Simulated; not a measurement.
## Profile along the Nb–O line in KNbO3 (cubic perovskite)

KNbO$_{3}$ (cubic perovskite)

Space group Pm-3m (No. 221); a = 3.9865 Å, b = 3.9865 Å, c = 3.9865 Å, α = 90.00°, β = 90.00°, γ = 90.00°

```json
[
 {"atom": "K", "site": "1a", "symmetry": "m-3m", "x": "0.0000", "y": "0.0000", "z": "0.0000"},
 {"atom": "Nb", "site": "1b", "symmetry": "m-3m", "x": "0.5000", "y": "0.5000", "z": "0.5000"},
 {"atom": "O", "site": "3c", "symmetry": "4/mm.m", "x": "0.0000", "y": "0.5000", "z": "0.5000"}
]
```

Fields along a shortest Nb–O line of a {110} plane (1.99 Å), from Nb to O, interpolated on the slice's grid (step about 0.2 Å). All values below come from PBEsol (plane waves to 420 eV, PAW, scalar-relativistic). k mesh 8×8×8. Near the nuclei the fields are pseudised (PAW); where an atom keeps semicore shells as valence, they peak there. KNbO3 is run without spin polarisation. KNbO3 was relaxed with its symmetry unable to fall. This is a high-temperature form of KNbO3.

```
distance from Nb (Å)  valence electron density (e/Å³)  electron localisation function
--------------------  -------------------------------  ------------------------------
0.00                                             4.23                               x
0.10                                             4.46                               x
0.20                                             4.91                               x
0.30                                             5.21                               x
0.40                                             5.10                               x
0.50                                             4.45                            0.78
0.60                                             3.45                            0.78
0.70                                             2.43                            0.68
0.80                                             1.63                            0.51
0.90                                             1.11                            0.32
0.99                                             0.87                            0.23
1.09                                             0.87                            0.34
1.19                                             1.05                            0.54
1.29                                             1.45                            0.71
1.39                                             2.15                            0.81
1.49                                             3.21                            0.81
1.59                                             4.56                               x
1.69                                             5.87                               x
1.79                                             6.87                               x
1.89                                             7.47                               x
1.99                                             7.66                               x
```

x: too close to a nucleus for the ELF to mean much.

Density on the Nb–O line (1.99 Å) at its density minimum, 1.0 Å from Nb: 0.84 e/Å³. ELF at that point: 0.3.
